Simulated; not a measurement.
Relaxed candidate structures of TiAl₃:

**A**
```cif
data_Al3Ti
_chemical_formula_sum 'Al3 Ti1'
_space_group_name_H-M_alt 'P 1'
_space_group_IT_number 1
_cell_length_a 4.40619
_cell_length_b 4.40619
_cell_length_c 4.40619
_cell_angle_alpha 112.951
_cell_angle_beta 112.951
_cell_angle_gamma 102.716
loop_
_space_group_symop_operation_xyz
  'x, y, z'
loop_
_atom_site_label
_atom_site_type_symbol
_atom_site_fract_x
_atom_site_fract_y
_atom_site_fract_z
_atom_site_occupancy
Al1 Al 0.75000 0.25000 0.50000 1
Al2 Al 0.25000 0.75000 0.50000 1
Al3 Al 0.50000 0.50000 0.00000 1
Ti1 Ti 0.00000 0.00000 0.00000 1
```

**B**
```xyz
4
Lattice="3.9561 0.0000 0.0000 0.0000 3.9561 0.0000 0.0000 0.0000 3.9561" Properties=species:S:1:pos:R:3 pbc="T T T"
Al     0.0000     1.9781     1.9781
Al     1.9781     1.9781     0.0000
Al     1.9781     0.0000     1.9781
Ti     0.0000     0.0000     0.0000
```

**C**
```
TiAl3
1.0
    2.51126     1.44988     6.26734
   -2.51126     1.44988     6.26734
    0.00000    -2.89975     6.26734
Al Ti
6 2
Direct
  0.29026   0.29026   0.29026
  0.70974   0.70974   0.70974
  0.00000   0.00000   0.50000
  0.50000   0.00000   0.00000
  0.00000   0.50000   0.00000
  0.00000   0.00000   0.00000
  0.56871   0.56871   0.56871
  0.43129   0.43129   0.43129
```

**D**
```cif
data_Al3Ti
_chemical_formula_sum 'Al3 Ti1'
_space_group_name_H-M_alt 'P 1'
_space_group_IT_number 1
_cell_length_a 4.68184
_cell_length_b 4.68184
_cell_length_c 4.68184
_cell_angle_alpha 109.471
_cell_angle_beta 109.471
_cell_angle_gamma 109.471
loop_
_space_group_symop_operation_xyz
  'x, y, z'
loop_
_atom_site_label
_atom_site_type_symbol
_atom_site_fract_x
_atom_site_fract_y
_atom_site_fract_z
_atom_site_occupancy
Al1 Al 0.00000 0.50000 0.50000 1
Al2 Al 0.50000 0.50000 0.00000 1
Al3 Al 0.50000 0.00000 0.50000 1
Ti1 Ti 0.00000 0.00000 0.00000 1
```

Rank these by energy per atom (lowest first), as r2SCAN (plane waves to 500 eV, PAW, scalar-relativistic) gives it.

B (reference), A (+0.35 eV/atom), C (+0.41 eV/atom), D (+0.98 eV/atom)

The lowest structure calculated, I4/mmm, tI16, AFLOW prototype A3B_tI16_139_cde_e (D0_23, as in ZrAl3), is not among these; it lies 0.03 eV/atom below the lowest of them. Probably no minimum, since a slightly shaken restart fell lower: Im-3m, cI8, AFLOW prototype A3B_cI8_229_b_a (as in H3S) (by 1.01 eV/atom, to I4/mmm). Each run could gain symmetry but not lose that of its start, so entries can be saddle points. A (I4/mmm, tI8) shares its space group and site positions with the known D0_22 phase of TiAl₃, but its c/a is far smaller, so it is not that phase. All four are generated cells (placed on structure types, drawn at random, substituted or restacked) that were not matched to a known phase here. Energies are at zero temperature and pressure, without zero-point motion. The runs use different k-meshes, so differences are rounded accordingly. No spin polarisation in the result.
